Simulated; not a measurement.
## YThN2

Level of theory: DFT, LDA, scalar-relativistic, no spin polarisation; plane waves to 420 eV with PAW datasets, 10×10×6 k-mesh, Gaussian smearing of 0.05 eV. The datasets are the program's generated set soft_2.

```xyz
4
Lattice="3.5332 0.0000 0.0000 0.0000 3.5332 0.0000 0.0000 0.0000 4.9479" Properties=species:S:1:pos:R:3 pbc="T T T"
N     0.0000    0.0000    2.4739
N     1.7666    1.7666    0.0000
Th    1.7666    1.7666    2.4739
Y     0.0000    0.0000    0.0000
```

The chain of runs began from a structure of the Materials Project database, expanded in volume; all values here are this work's own. Such entries can be computed or ordered models and not known phases.

Cell and atoms are those of this level's equilibrium.

The cell has space group P4/mmm (read at 0.01 Å). In it the stress is 0.03, 0.03, -0.02, 0.00, 0.00, 0.00 GPa and the largest force component 0.000 eV/Å. Each change below starts from this cell, without further relaxation. Stress is in GPa, positive in compression, in the order xx, yy, zz, yz, xz, xy; energies are counted from the cell above and are free energies with the smearing's entropy, which match forces and stress in a metal.

Question: One atom was moved along a Cartesian axis, and these forces appeared. Which atom, and about how far?
```
atom  Fx (eV/Å)     Fy     Fz
  N1     -1.451  0.000  0.000
  N2     -0.059  0.000  0.000
 Th3      1.124  0.000  0.000
  Y4      0.386  0.000  0.000
```

Answer: Atom 1 (N) is moved by 0.20 Å along x; the energy changes by 145.1 meV per cell.

Question: What stress follows from an engineering strain of 1 % in zz, atoms carried along?

Answer: -1.01, -1.01, -3.61, 0.00, 0.00, 0.00 GPa; the energy changes by 7.1 meV per cell.
The change of the stress over the strain gives a clamped-atom stiffness of about 359 GPa for this component, a secant value that lies under the elastic constant in tension and over it in compression, by several per cent for each per cent of strain.
In a harmonic crystal the energy would rise by V(½Cε² − σ₀ε), with σ₀ the stress of the unstrained cell, = 7.0 meV, which matches.

Scalar-relativistic only: spin–orbit splittings of the heavy atoms' levels are missing. The cell is a metal with an odd number of electrons, and spin polarisation wasn't tried.

Run times: 3 timed runs behind this (LDA single point; inputs of 4 atoms) took 3.3 to 12 s of wall time each, on 4 threads (processor not recorded). Launch command: `dft run input.yaml --threads 4 --pin off --max-ram 4096MiB --backend cpu --events-out ev --progress --plain --runs-dir out`. The program was a development build.
